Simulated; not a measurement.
LaSi$_{2}$ (I4_1/amd), relaxed with LDA (plane waves, PAW): a = b = 4.230 Å, c = 13.802 Å, α = β = γ = 90.00°.

- ΔH_f (eV/atom) = -0.72
- B₀ by P(V) fit (GPa) = 88.6

The same phase is relaxed and computed with PBEsol in the same code. What are the cell and these values now?

a = b = 4.257 Å, c = 13.899 Å, α = β = γ = 90.00°.

ΔH_f (eV/atom): -0.73
B₀ by P(V) fit (GPa): 84.6

Standing as an ambient phase not checked: LaSi2, I4_1/amd (La on 4b, Si on 8e). All cells were relaxed under the symmetry of their starts (and spin orders); stability against distortions was not tested throughout. Scalar-relativistic: spin–orbit coupling is off unless named, which matters more the heavier the elements.

Potentials: the later of the program's two PAW sets.

The program is a plane-wave DFT code.

Formation energies count from the lowest solids of the elements computed at the same level, not from gases.
